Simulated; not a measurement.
ZnF$_{2}$:
Space group P4₂/mnm (No. 136); a = b = 4.630 Å, c = 3.088 Å, α = β = γ = 90.00°

```csv
atom,site,symmetry,x,y,z
Zn,2a,m.mm,0.0000,0.0000,0.0000
F,4f,m.2m,0.3033,0.3033,0.0000
```

Relaxed at zero pressure with plane-wave PAW LDA.

Problem. The volume is lowered by 6 % and shape and atoms relax at that volume. What pressure results, and how do the axes share the change?

Solution. 9.2 GPa; a -2.5 %, b -2.5 %, c -1.1 %; the energy rises by 18 meV/atom.

Problem. The gap sampled on the k-mesh is 3.45 eV before. And after?

Solution. 3.53 eV.

Problem. Give the new structure.

Solution. 
Space group P4₂/mnm (No. 136); a = 4.513 Å, b = 4.513 Å, c = 3.055 Å, α = 90.00°, β = 90.00°, γ = 90.00°

```tsv
atom	site	symmetry	x	y	z
Zn	2a	m.mm	0.0000	0.0000	0.0000
F	4f	m.2m	0.3025	0.3025	0.0000
```

The phase is kept; no other phase was compared at this pressure.

Space group P4_2/mnm (rutile). Symmetry was held in the LDA relaxation.

Potentials: the later of the program's two PAW sets.
